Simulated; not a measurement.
Fast substrates for surface-wave filters

Screening note. A thin piezoelectric film on a fast substrate raises the frequency that a given finger pitch reaches and keeps the wave at the surface.

α-quartz SiO2 serves as the reference. Isotropic (polycrystal) averages. Wavelength 0.8 μm (twice a pitch of 0.4 μm); target 2 GHz. All rows have a gap at this level.

### Data

Methods, by column: v_l, v_t: LDA, elastic tensor, Hill average; density: LDA, relaxed cell.

Definitions used: ν = (v_l² − 2v_t²)/(2(v_l² − v_t²)); v_R ≈ v_t (0.87 + 1.12ν)/(1 + ν); f = v_R/wavelength; pitch = v_R/2f.

| crystal | v_l (km/s) | v_t (km/s) | density (g/cm³) | Poisson ratio | Rayleigh speed (km/s) | frequency (GHz) | pitch for the target (nm) |
|---|---|---|---|---|---|---|---|
| α-quartz SiO2, reference | 5.62 | 3.75 | 2.72 | 0.099 | 3.347 | 4.18 | 837 |
| ZrO2 (P4₂/nmc) | 7.23 | 3.79 | 6.33 | 0.311 | 3.522 | 4.40 | 881 |
| Ge3N4 (P6₃/m) | 7.59 | 3.93 | 5.38 | 0.317 | 3.656 | 4.57 | 914 |
| 6H-GaN | 7.49 | 4.24 | 6.29 | 0.264 | 3.910 | 4.89 | 978 |
| Ga3AlN4 (P-43m, cP8) | 7.98 | 4.52 | 5.59 | 0.264 | 4.168 | 5.21 | 1040 |
| 4H-BeO | 12.00 | 7.23 | 3.12 | 0.215 | 6.610 | 8.26 | 1650 |

Model phases, started by placing the elements on a structure type or from a typed cell, with no claim that they are known: 6H-GaN; 4H-BeO. Runs started from generated or typed cells of the structure named: ZrO2. No claim is made that these are known or stable phases: Ga3AlN4 (P-43m, cP8). Over 15 meV/atom above the lowest phase of their formula at hand: ZrO2 (27 meV/atom, r²SCAN). Known as high-temperature phases, here as static cells: ZrO2. Spin–orbit coupling is left out unless named.

### Worked example

Arithmetic for Ge3N4:

1. ν = (7.59² − 2 × 3.93²)/(2 × (7.59² − 3.93²)) = 0.317
2. v_R = 3.93 × (0.87 + 1.12 × 0.317)/(1 + 0.317) = 3.656 km/s
3. f = 3.656/0.8 = 4.57 GHz
4. pitch for the target: 500 × 3.656/2 = 914 nm

Worked for α-quartz SiO2:

- ν = (5.62² − 2 × 3.75²)/(2 × (5.62² − 3.75²)) = 0.099
- v_R = 3.75 × (0.87 + 1.12 × 0.099)/(1 + 0.099) = 3.347 km/s
- f = 3.347/0.8 = 4.18 GHz
- pitch for the target: 500 × 3.347/2 = 837 nm

### Result

Ranking by Rayleigh speed, highest first: 4H-BeO (6.610 ± 0.34), Ga3AlN4 (P-43m, cP8) (4.168 ± 0.22) ≈ 6H-GaN (3.910 ± 0.21) ≈ Ge3N4 (3.656 ± 0.20) ≈ ZrO2 (3.522 ± 0.19) ≈ α-quartz SiO2 (3.347 ± 0.16). The ± follows from allowances picked for this note (v_l 5 %, v_t 5 %, 3 % for the model), carried to first order and added in quadrature; ≈ joins neighbours closer than their two ± added in quadrature. On this figure 4 of 5 candidates do clearly better than the reference.

The usual expectation is that Rayleigh speed falls with density (speed goes as √(modulus/density), and light-element solids have the best ratio). These rows show no such trend (rank correlation 0.03 over 6 rows); without α-quartz SiO2 it is −0.70.

### Caveats

Single-crystal speeds depend on cut and direction, and the film changes the speed. Where several phases of a formula are at hand, those over 0.1 eV/atom above the lowest were not drawn (by r²SCAN where it compared them, else by the largest value; a layered or molecular lowest phase counts only with a dispersion term); other phases could lie lower still. The rows are a sample of crystals with v_t over 3 km/s, picked without regard to agreement with measurement. Limits of the draw: gap over 0.3 eV, v_l over 1.45 v_t, v_t over 3 km/s; for moduli and speeds, an anisotropy index under 2.5, no layered crystals; no unfamiliar magnets, and cubic perovskites only if shown or known to be stable. As a rule kept out of such tables: 4f compounds, open-shell compounds run without a Hubbard term, cells found unstable in the tests at hand, cells close to a higher symmetry, and runs set to a pressure or over 12 % in volume from the crystal's fullest run.
